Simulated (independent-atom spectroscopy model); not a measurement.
## Sm₂Ti₃Bi₂O₁₂: electron backscattering and penetration

Material: Sm₂Ti₃Bi₂O₁₂, density 7.238 g/cm³ (from a DFT-relaxed cell). Monte Carlo simulation with 6000 electron tracks, free-atom Dirac elastic cross sections and the Joy-Luo stopping power; no straggling, secondaries or channelling.

Input settings:

```yaml
task: "sem"
elements: ["Sm", "Ti", "Bi", "O"]
counts: [2, 3, 2, 12]
density: 7.238   # g/cm^3
beam_energy: [3, 20, 25]   # keV
tilt: 30   # deg
```

Beam tilt 30° from the normal.

```tsv
beam (keV)	backscatter coefficient	mean exit energy / beam energy	depth holding 99 % of tracks (nm)	median deposition depth (nm)	radius holding 90 % of exits (nm)
3	0.38	0.72	71	20	35
20	0.41	0.75	1300	370	700
25	0.42	0.75	1800	530	1000
```

Run: 1.5 s of CPU time on 1 thread of Intel(R) Xeon(R) Processor @ 2.60GHz (shared host), peak memory 0.87 GiB.
